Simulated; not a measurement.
MgCN$_{2}$:
Space group R-3m, hexagonal axes (No. 166); a = b = 3.2612 Å, c = 14.1462 Å, α = β = 90.00°, γ = 120.00°

```tsv
atom	site	symmetry	x	y	z
Mg	3a	-3m	0.0000	0.0000	0.0000
C	3b	-3m	0.0000	0.0000	0.5000
N	6c	3m	0.0000	0.0000	0.4131
```
(The calculation used a cell of 4 atoms; values per cell refer to that cell.)

Relaxed with PBEsol.

**Question.** Decompose the optical modes at the zone centre into irreducible representations, and say which are infrared and Raman allowed.

**Answer.** Point group -3m: Γ_opt = A1g + 2A2u + Eg + 2Eu. Infrared: A2u, Eu. Raman: A1g, Eg.

**Question.** Assign frequencies (DFPT, plane-wave PAW PBEsol; without the LO–TO term).

**Answer.** Eg 255, Eu 299, A2u 343, Eu 651, A1g 1329, A2u 2116 cm⁻¹.

The workflow started from a Materials Project entry (that database holds measured and hypothetical structures alike); the Crystallography Open Database copy checked does not list it. Whether it is the stable phase at ambient conditions was not checked. Symmetry was held in the PBEsol relaxation; of distortions, only those at the zone centre were tested.

Potentials: the later of the program's two PAW sets.
